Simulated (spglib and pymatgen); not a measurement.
Space group I4/mmm (No. 139); a = 4.0783 Å, b = 4.0783 Å, c = 7.7693 Å, α = 90.00°, β = 90.00°, γ = 90.00°

```tsv
atom	site	symmetry	x	y	z
Sn	2a	4/mmm	0.0000	0.0000	0.0000
F	4e	4mm	0.0000	0.0000	0.2444
F	4c	mmm.	0.0000	0.5000	0.0000
```

Problem. With the formal charges Sn +4, F -1, give the electrostatic site potentials and the Ewald energy per formula unit.

Solution. Ewald energy -100.68 eV per SnF4 (-9714 kJ/mol). Potentials: Sn (2a) -37.58 V, F (4e) 11.14 V, F (4c) 14.39 V (zero of potential: the cell average). This is the point-charge term alone, without repulsion, polarisation or covalency.

Coordinates from mp-2706 of the Materials Project (computed, not measured). Worked out with spglib and pymatgen to 0.01 Å.
